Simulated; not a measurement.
Given:

BaHfO₃ (cubic perovskite, Pm-3m), a = 4.1748 Å, b = 4.1748 Å, c = 4.1748 Å, α = 90.00°, β = 90.00°, γ = 90.00°.

This is the HSE06-relaxed structure.

Task: All from the unnamed program at the HSE06 level (PAW), unless another level is named. Give the Bader charges.

Result: Ba +1.59, Hf +2.73, O -1.44 e.

The cell was relaxed with HSE06 under the symmetry of its start. No spin polarisation was allowed. Scalar-relativistic: spin–orbit coupling is off unless named, which matters more the heavier the elements.

Potentials: the later of the program's two PAW sets.
